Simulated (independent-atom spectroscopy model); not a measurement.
**CaPt₅: photoelectron survey**

Material: CaPt₅, density 15.448 g/cm³ (from a DFT-relaxed cell). Simulated without chemical shifts from Dirac-Slater cross sections, dipole angular factors and TPP-2M paths; analyser transmission is flat. The TPP-2M gap parameter is set to 0, which shortens the paths if the solid is an insulator. Listed are full shells bound by more than 14 eV, with kinetic energy above 150 eV and area above 1 % of the strongest (a doublet is listed only if both partners pass the cuts on binding and kinetic energy, and then whole if its stronger partner passes 1 %); Auger lines and the 2s levels of N, O and F are left out, and shallow levels are bands in real solids.

Conditions: photon energy 1253.6 eV, 54.7° between source and analyser.

```csv
binding energy (eV),assignment,relative intensity
25.4,Ca 3p,1.2
51.7,Pt 5p3/2,9.5
65.3,Pt 5p1/2,3.9
71.2,Pt 4f7/2,100.0
74.5,Pt 4f5/2,78.2
101.7,Pt 5s,4.1
314.6,Pt 4d5/2,88.7
331.6,Pt 4d3/2,59.3
346.2,Ca 2p3/2,6.2
349.7,Ca 2p1/2,3.2
438.4,Ca 2s,3.9
519.4,Pt 4p3/2,36.6
609.1,Pt 4p1/2,11.5
725.4,Pt 4s,9.6
```
